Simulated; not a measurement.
Consider the following.

Cr$_{3}$GeN:
```cif
data_Cr6Ge2N2
_chemical_formula_sum 'Cr6 Ge2 N2'
_space_group_name_H-M_alt 'P-421m'
_space_group_IT_number 113
_space_group_name_Hall 'P -4 2ab'
_cell_length_a 5.22981
_cell_length_b 5.22981
_cell_length_c 3.94192
_cell_angle_alpha 90.000
_cell_angle_beta 90.000
_cell_angle_gamma 90.000
loop_
_atom_site_label
_atom_site_type_symbol
_atom_site_symmetry_multiplicity
_atom_site_Wyckoff_symbol
_atom_site_fract_x
_atom_site_fract_y
_atom_site_fract_z
_atom_site_occupancy
Cr1 Cr 4 e 0.29359 0.20641 0.07814 1
Cr2 Cr 2 b 0.50000 0.50000 0.50000 1
Ge1 Ge 2 c 0.00000 0.50000 0.44381 1
N1 N 2 a 0.00000 0.00000 0.00000 1
```

This is the PBEsol-relaxed structure.

Task: All from plane-wave PAW PBEsol, unless another level is named. Predict the electronic character.

Result: metallic (no gap).

Task: And the formation energy from the elements (no fitted shifts)?

Result: -35 kJ/mol-atom.

Task: Give the density of states at the Fermi level.

Result: 1.00 states/eV per atom (mean over ±0.08 eV).

Task: Give the gap with spin–orbit coupling.

Result: none (metallic).

Space group P-42_1m. The workflow started from a Materials Project entry (that database holds measured and hypothetical structures alike); the Crystallography Open Database files this formula in space group No. 113, but the cells were not matched. Its standing as an ambient phase is unchecked. The PBEsol relaxation kept the symmetry of its start; of distortions, only those at the zone centre were tested. The run is not spin-polarised. The references are the lowest solids computed at this level, not always the standard phases (solids in place of the gases). Scalar-relativistic: spin–orbit coupling is off unless named, which matters more the heavier the elements.

Potentials: the later of the program's two PAW sets.
